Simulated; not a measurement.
A run. Input:

Input:
```yaml
crystal:
  lattice:
    - [1.4854272677, 0.8576118329, 4.8194458355]
    - [-1.4854272677, 0.8576118329, 4.8194458355]
    - [0.0, -1.7152236657, 4.8194458355]
  atoms:
    - { symbol: O, position: [0.75, 0.75, 0.75], spin: 0.0 }
    - { symbol: Ni, position: [0.0, 0.0, 0.0], spin: 1.34 }
    - { symbol: O, position: [0.25, 0.25, 0.25], spin: 0.0 }
    - { symbol: Ni, position: [0.5, 0.5, 0.5], spin: -1.34 }
kpoints:
  mp_grid: { grid: [9, 9, 9] }
basis: { xc_grid: 2 }
hamiltonian:
  xc: pbe
  pseudopotentials: { kind: paw }
magnetization: { spin_polarized: true }
scf:
  occupations: { method: gaussian, width: 0.02 }
output:
  optics: { e_range: [0.0, 15.0], de: 0.05, sigma: 0.1, bands: { spectra_wanted_up_to: 12 eV } }
```

Output (shortened):

```
basis.fft_grid_basis auto: the FFT boxes are laid along the combinations [[1, 0, -1], [0, 1, -1], [0, 0, 1]] of the cell's own vectors, 2.971, 2.971 and 5.116 …
output.optics: the spectra are integrated over the Brillouin zone by k·p interpolation around the k-points, where levels, occupations, output.optics.sigma and …
Pseudopotential: O, paw, valence charge 6
Pseudopotential: Ni, paw, valence charge 18
Functional definition: PBE
Crystal: 4 atoms, lattice volume = 36.838 Å³
Basis set: ecut = 420 eV, 707 PW (Γ), FFT grids on a1−a3, a2−a3, a3, exchange–correlation on 40×40×72 points (8 copies of the dense FFT grid, shifted against one another)
Bands: 31, of which v1, the nominal top of the filled ones, is band 24 counted from 1 (23 counted from 0)
Symmetry: 12 space group operations
Space group: R-3m (ITA 166), of the structure as read, at distance tolerance 3.3e-5 Å
k-points: 85 of 729
Starting moments: Σ|m| = 2.68 μB on 2 of 4 sites
Starting magnetic order: antiferromagnet; a translation exchanges its spin sublattices: spin-degenerate at every k-point
spin-down is spin-up translated by (0.5, 0.5, 0.5) …
SCF iter   1: F=—  HF=-12809.703561 eV  |F-HF|=—  |Δ(HF+E_count)|=         —  Δρ=1.33e-1 (↑1.33e-1 ↓1.33e-1)  dr2=1.63e1  dr2_m=5.31e-1  M=0.000 μB ∫|m|=1.956 μB  β_m=0.30  ethr=3.10e-3  ⟨swp⟩=5.1  Hψ=9426  notcnv=0
Mixer restart at iter 1: flushing history
preconditioner: auto → Kerker (q_TF=auto, 2.851 Å⁻¹)
spin=Collinear: Kerker preconditioning applied to the charge; magnetization (m = ρ↑ − ρ↓) channel mixes plain (no charge-response kernel on spin).
SCF iter   2: F=—  HF=-12810.910493 eV  |F-HF|=—  |Δ(HF+E_count)|=    1.21e0  Δρ=5.69e-2 (↑5.69e-2 ↓5.69e-2)  dr2=1.54e0  dr2_m=4.32e-1  M=0.000 μB ∫|m|=2.689 μB  β_m=0.35  ethr=3.10e-3  ⟨swp⟩=3.0  Hψ=5847  notcnv=0  defer=229
preconditioner: auto → none
SCF iter   3: F=—  HF=-12811.578533 eV  |F-HF|=—  |Δ(HF+E_count)|=   6.68e-1  Δρ=3.64e-2 (↑3.64e-2 ↓3.64e-2)  dr2=2.60e-1  dr2_m=2.70e-1  M=0.000 μB ∫|m|=2.858 μB  β_m=0.62  ethr=3.10e-3  ⟨swp⟩=2.0  Hψ=3676  notcnv=0  defer=234
SCF iter   4: F=—  HF=-12811.896481 eV  |F-HF|=—  |Δ(HF+E_count)|=   3.18e-1  Δρ=1.37e-2 (↑1.37e-2 ↓1.37e-2)  dr2=8.40e-2  dr2_m=3.80e-2  M=0.000 μB ∫|m|=3.043 μB  β_m=0.81  ethr=5.42e-4  ⟨swp⟩=3.0  Hψ=4280  notcnv=0  defer=234
SCF iter   5: F=—  HF=-12811.893181 eV  |F-HF|=—  |Δ(HF+E_count)|=   3.30e-3  Δρ=6.09e-3 (↑6.09e-3 ↓6.09e-3)  dr2=2.58e-2  dr2_m=1.09e-3  M=0.000 μB ∫|m|=3.025 μB  β_m=0.67  ethr=1.75e-4  ⟨swp⟩=2.0  Hψ=4886  notcnv=0  defer=234
SCF iter   6: F=—  HF=-12811.880828 eV  |F-HF|=—  |Δ(HF+E_count)|=   1.24e-2  Δρ=1.71e-3 (↑1.71e-3 ↓1.71e-3)  dr2=2.12e-3  dr2_m=1.42e-5  M=0.000 μB ∫|m|=3.026 μB  β_m=0.72  ethr=5.38e-5  ⟨swp⟩=2.9  Hψ=4946  notcnv=0  defer=234
SCF iter   7: F=—  HF=-12811.880861 eV  |F-HF|=—  |Δ(HF+E_count)|=   3.33e-5  Δρ=2.89e-4 (↑2.89e-4 ↓2.89e-4)  dr2=4.34e-5  dr2_m=3.62e-6  M=0.000 μB ∫|m|=3.029 μB  β_m=0.86  ethr=4.42e-6  ⟨swp⟩=2.0  Hψ=3639  notcnv=0  defer=234
SCF iter   8: F=—  HF=-12811.880828 eV  |F-HF|=—  |Δ(HF+E_count)|=   3.34e-5  Δρ=1.06e-4 (↑1.06e-4 ↓1.06e-4)  dr2=1.10e-6  dr2_m=3.52e-6  M=0.000 μB ∫|m|=3.029 μB  β_m=0.93  ethr=9.04e-8  ⟨swp⟩=2.1  Hψ=3760  notcnv=0  defer=234
SCF iter  13: F=-12811.880828 eV  HF=-12811.880828 eV  |F-HF|=7.28e-12  |Δ(HF+E_count)|=    0.00e0  Δρ=2.60e-8 (↑2.60e-8 ↓2.60e-8)  dr2=5.50e-13  dr2_m=6.58e-14  M=0.000 μB ∫|m|=3.029 μB  ethr=1.00e-12  ⟨swp⟩=7.5  Hψ=8837  notcnv=0
SCF 1 converged in 13 iterations: F = -12811.880828 eV  dr2 = 5.50e-13
NSCF: frozen V_eff on 85 k-points
spin-down is spin-up translated by (0.5, 0.5, 0.5) …
Optics k sum: 0 of 85 k-points
Optics k sum: 5 of 85 k-points
Optics k sum: 9 of 85 k-points
Optics k sum: 13 of 85 k-points
Optics k sum: 17 of 85 k-points
Optics k sum: 22 of 85 k-points
Optics k sum: 26 of 85 k-points
Optics k sum: 30 of 85 k-points
Optics k sum: 34 of 85 k-points
Optics k sum: 39 of 85 k-points
Optics k sum: 43 of 85 k-points
Optics k sum: 47 of 85 k-points
Optics k sum: 51 of 85 k-points
Optics k sum: 56 of 85 k-points
Optics k sum: 60 of 85 k-points
Optics k sum: 64 of 85 k-points
Optics k sum: 68 of 85 k-points
Optics k sum: 73 of 85 k-points
Optics k sum: 77 of 85 k-points
Optics k sum: 81 of 85 k-points
Optics k sum: 85 of 85 k-points
Optics k sum: 0 of 85 k-points
Optics k sum: 5 of 85 k-points
Optics k sum: 9 of 85 k-points
Optics k sum: 13 of 85 k-points
Optics k sum: 17 of 85 k-points
Optics k sum: 22 of 85 k-points
Optics k sum: 26 of 85 k-points
Optics k sum: 30 of 85 k-points
Optics k sum: 34 of 85 k-points
Optics k sum: 39 of 85 k-points
Optics k sum: 43 of 85 k-points
Optics k sum: 47 of 85 k-points
Optics k sum: 51 of 85 k-points
Optics k sum: 56 of 85 k-points
Optics k sum: 60 of 85 k-points
Optics k sum: 64 of 85 k-points
Optics k sum: 68 of 85 k-points
Optics k sum: 73 of 85 k-points
Optics k sum: 77 of 85 k-points
Optics k sum: 81 of 85 k-points
Optics k sum: 85 of 85 k-points
output.optics treated this state as an insulator …
output.optics: what the bands over the 37 summed would add to eps1, eps2 and the energy-loss function is held between a lower and an upper bound (9 Lanczos …
SCF converged after 13 iterations
Magnetization: 0.0000 μB (24.0000 up, 24.0000 down)
Absolute magnetization: 3.0274 μB (∫|ρ↑−ρ↓|, with the PAW one-centre terms)
Spin contamination: 1.5234 ħ² per cell (⟨S²⟩ above its minimum at these occupations)
Per-site moments (μB) at R_I (Å): [(-1.437874596144992e-16, 0.8646459876638934), (1.3711764030403604, 0.8646459876638934), (1.5300200825605544e-16, 0.8646459876638937), (-1.37117640304036, 0.8646459876638937)]
Free energy (F): -12811.880828 eV
Harris-Foulkes:  -12811.880828 eV  (|F-HF|=7.28e-12)
Internal energy: -12811.880828 eV  (E = F + TS)
E sigma→0 (E₀):  -12811.880828 eV
Fermi energy:    14.130706 eV
--- Per-component energies (eV) ---
  E_band       = -662.671594
  E_kinetic    = 903.579114
  E_local      = -8037.487879  (includes V_loc(G=0)·N_el)
  E_nonlocal   = 1385.449157
  E_hartree    = 3311.187613
  E_xc         = -311.904390
  E_vxc        = -400.083078  (∫ρ·V_xc dr)
  E_paw        = -3584.756319  (= ΣΔE_a)
  E_vpaw       = -1136.510045  (= ΣTr[D̂ρ^β])
  E_aug_tail   = 0.005839  (compensation charges beyond the density's cutoff)
  E_ewald      = -6477.953963
  E_smearing   =  0.000000  (= −TS)
  E_closure    = 0.000000  (closes the sum)
  Σ components = -12811.880828   (vs F -12811.880828, Δ=0.00e0)
  [band-id]    e_kinetic+e_local+e_nonlocal+2·e_hartree+e_vxc+e_vpaw+e_augmentation_tail = -662.671665   (vs E_band -662.671594, Δ=-7.12e-5)
--- Band table (eV; the first three rows and the last of 170) ---
  k-point 0 ↑: bands = ["-90.0874", "-88.3045", "-50.4850", "-50.4688", "-50.4688", "-48.7467", "-48.7317", "-48.7317", "-5.9426", "-4.5560", "6.2122", "8.7446", "8.7446", "11.3759", "11.3759", "11.4283", "11.8367", "11.8367", "11.9560", "12.1725", "12.1725", …
  k-point 1 ↑: bands = ["-90.0872", "-88.3043", "-50.4847", "-50.4713", "-50.4695", "-48.7463", "-48.7345", "-48.7324", "-5.8170", "-4.5373", "6.4262", "8.6766", "8.7797", "10.2219", "10.8827", "10.8913", "11.8894", "12.1722", "12.2011", "12.3061", "12.6844", …
  k-point 2 ↑: bands = ["-90.0867", "-88.3038", "-50.4838", "-50.4776", "-50.4711", "-48.7454", "-48.7416", "-48.7343", "-5.4802", "-4.4886", "6.9797", "8.4256", "8.7801", "8.8623", "10.1288", "10.2878", "11.8399", "12.3103", "12.4060", "12.6416", "12.8867", …
  k-point 84 ↓: bands = ["-90.0872", "-88.3043", "-50.4846", "-50.4713", "-50.4695", "-48.7465", "-48.7345", "-48.7325", "-5.2672", "-5.1887", "7.9617", "8.1828", "9.1736", "9.4971", "9.8119", "10.0344", "11.8599", "12.0426", "12.5115", "12.7638", "12.8465", …
```

Cost: around 5 core-minutes (rough) on shared cores.

The cell lies within 0.08 Å of space group Fm-3m (rock salt), so the lower symmetry may be a remainder of the relaxation or due to the spin order. Symmetry was held in the PBE relaxation, as lowered by the spin order; of distortions, only those at the zone centre were tested. The final state is antiferromagnetic, chosen from 3 collinear starts compared on coarse meshes (ties went to the first, and starts can fall back to one state), not a proven ground state. Textbook magnetic order: antiferromagnetic. No Hubbard U is applied. Point labels and valley counts follow the cell and symmetry of the run, lower than the named group.

Potentials: the later of the program's two PAW sets.

The program is a plane-wave DFT code.
